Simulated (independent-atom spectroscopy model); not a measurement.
# Ge₃Os₂: ion backscattering

Material: Ge₃Os₂, density 12.793 g/cm³ (from a DFT-relaxed cell). Calculated for a thin film: kinematic factor at the mean atomic weight, Rutherford cross section in the laboratory frame with L'Ecuyer screening, area = atoms × cross section. Energy loss, isotope splitting and nuclear resonances are left out, resolution is ideal, and atoms about as light as the ion give no peak.

Input settings:

```yaml
task: "rbs"
elements: ["Ge", "Os"]
counts: [3, 2]
density: 12.793   # g/cm^3
ion: "H"
ion_energy: 0.3   # MeV
scattering_angle: 170   # deg
```

Conditions: 0.3 MeV ¹H ions, scattering angle 170°.

```
energy (keV)  assignment  relative intensity  kinematic factor  cross section (b/sr)
       283.9          Ge                27.6            0.9464                  14.7
       293.8          Os               100.0            0.9792                  80.0
```

Q: How do the shares of the listed intensity compare with the atomic fractions?

A: Os: 78.4 % of the intensity, 40.0 % of the atoms; Ge: 21.6 % of the intensity, 60.0 % of the atoms. The Rutherford cross section grows roughly as Z².
